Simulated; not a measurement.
Consider the following.

GeF4:
```cif
data_F8Ge2
_chemical_formula_sum 'Ge2 F8'
_space_group_name_H-M_alt 'I-43m'
_space_group_IT_number 217
_space_group_name_Hall 'I -4 2 3'
_cell_length_a 5.39114
_cell_length_b 5.39114
_cell_length_c 5.39114
_cell_angle_alpha 90.000
_cell_angle_beta 90.000
_cell_angle_gamma 90.000
loop_
_atom_site_label
_atom_site_type_symbol
_atom_site_symmetry_multiplicity
_atom_site_Wyckoff_symbol
_atom_site_fract_x
_atom_site_fract_y
_atom_site_fract_z
_atom_site_occupancy
Ge1 Ge 2 a 0.00000 0.00000 0.00000 1
F1 F 8 c 0.18111 0.18111 0.18111 1
```
(The calculation used a cell of 5 atoms; values per cell refer to that cell.)

This is the r²SCAN-relaxed structure.

**Question.** All from r²SCAN in a plane-wave PAW code, unless another level is named. Estimate the smallest direct gap on the standard path.

**Answer.** 6.86 eV.

**Question.** Predict the valence-band maximum.

**Answer.** at H.

**Question.** What about the conduction-band minimum?

**Answer.** at Γ.

The first step of the workflow began from a Materials Project structure, measured or hypothetical; the Crystallography Open Database files this formula in space group No. 217, but the cells were not matched. Whether it is the stable phase at ambient conditions was not checked. The cell was relaxed with r²SCAN under the symmetry of its start; whether a distortion lowers the energy is not shown. A crystal of weakly bound molecules computed without a dispersion correction: the cell and the soft elastic constants depend strongly on that. Spin–orbit coupling is left out wherever it is not named.

Potentials: the later of the program's two PAW sets.
